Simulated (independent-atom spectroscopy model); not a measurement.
Simulated microprobe data: single-scattering Monte Carlo (8000 tracks, Dirac elastic cross sections, Joy-Luo stopping), k-ratios against notional pure-element standards, absorption on the way out, no fluorescence or Coster-Kronig feeding. H to Be give no line.

Question: At 10 keV and take-off angle 52.5° a compound of density 7.738 g/cm³ gives the k-ratios Pr Lα 0.306, Si Kα 0.143, Pd Lα 0.490. It holds only these elements. What is its simplest formula?

Answer: The composition follows by iterating the matrix correction: PrSi₂Pd₂, with mass fractions Pr 34.4 %, Si 13.7 %, Pd 51.9 %. The matrix corrections, mass fraction over k-ratio, are Pr 1.12, Si 0.96, Pd 1.06; the escaping fractions of the generated X-rays are Pr 0.97, Si 0.79, Pd 0.92.

Run: 0.48 s of CPU time on 1 thread of Intel(R) Xeon(R) Processor @ 2.60GHz (shared host), peak memory 0.87 GiB. The time includes the standards where they had not yet been cached.
